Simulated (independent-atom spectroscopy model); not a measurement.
Simulated: specular X-ray reflectivity by Parratt recursion with Névot-Croce roughness and Henke factors; no beam divergence or background; θ is the grazing angle of incidence, not 2θ. Photon energy 8047.8 eV (λ = 1.5406 Å).

**Question.** A film of Al lies on InP (density 4.81 g/cm³, roughness 0.36 nm). What thickness, density and surface roughness give this curve?

(θ (°), log₁₀ R): (0.090, -0.01), (0.130, -0.01), (0.170, -0.02), (0.210, -0.04), (0.250, -0.40), (0.290, -0.28), (0.330, -1.63), (0.370, -1.54), (0.410, -1.51), (0.450, -2.24), (0.490, -3.09), (0.530, -2.22), (0.570, -2.34), (0.610, -3.25), (0.650, -3.39), (0.690, -2.77), (0.730, -2.92), (0.770, -3.85), (0.810, -3.83), (0.850, -3.24), (0.890, -3.36), (0.930, -4.20), (0.970, -4.29), (1.010, -3.66), (1.050, -3.73), (1.090, -4.44), (1.130, -4.72), (1.170, -4.04), (1.210, -4.06), (1.250, -4.64), (1.290, -5.09), (1.330, -4.41), (1.370, -4.37), (1.410, -4.82), (1.450, -5.34), (1.490, -4.76), (1.530, -4.67), (1.570, -5.01), (1.610, -5.50), (1.650, -5.09), (1.690, -4.95), (1.730, -5.20), (1.770, -5.62), (1.810, -5.39), (1.850, -5.23), (1.890, -5.40), (1.930, -5.74), (1.970, -5.65), (2.010, -5.50), (2.050, -5.61)

**Answer.** The curve was made with thickness 26.4 nm, density 2.4 g/cm³ and roughness 0.76 nm. In a fit the fringe spacing fixes the thickness, the fringe contrast the density (the film is lighter than the substrate, whose critical angle can dominate), and the decay at high angle the roughness. Three successive clear minima on this grid, from 1.61° to 1.93°, give λ/(2Δsin θ) ≈ 28 nm without a refraction correction.
